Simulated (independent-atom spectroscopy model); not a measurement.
X-ray reflectivity of WO₃ / W / Al₂O₃

Calculated: specular X-ray reflectivity by Parratt recursion with Névot-Croce roughness and Henke factors; no beam divergence or background; θ is the grazing angle of incidence, not 2θ. Photon energy 8047.8 eV; layers from the top.

| layer | density (g/cm³) | thickness (nm) | roughness of its top (nm) |
| --- | --- | --- | --- |
| WO₃ | 6.4 | 47.1 | 0.95 |
| W | 17.09 | 52.4 | 0.26 |
| Al₂O₃ | 3.95 | substrate | 0.13 |

```
θ (°)  log₁₀ R
 0.06    -0.01
 0.07    -0.01
 0.08    -0.01
 0.09    -0.02
  0.1    -0.02
 0.11    -0.02
 0.12    -0.02
 0.13    -0.02
 0.14    -0.03
 0.15    -0.03
 0.16    -0.03
 0.17    -0.03
 0.18    -0.04
 0.19    -0.04
  0.2    -0.04
 0.21    -0.05
 0.22    -0.05
 0.23    -0.06
 0.24    -0.06
 0.25    -0.07
 0.26    -0.07
 0.27    -0.08
 0.28    -0.09
 0.29    -0.11
  0.3    -0.13
 0.31    -0.16
 0.32    -0.21
 0.33    -0.34
 0.34    -0.56
 0.35    -0.50
 0.36    -0.70
 0.37    -1.71
 0.38    -0.86
 0.39    -0.56
  0.4    -0.64
 0.41    -1.06
 0.42    -1.57
 0.43    -0.83
 0.44    -0.59
 0.45    -0.58
```

The reflectivity stays below one half from 0.33° on. Away from its ends the grid shows 3 minima deeper than 0.02 in log₁₀ R, and log₁₀ R is -0.6 at 0.45°.
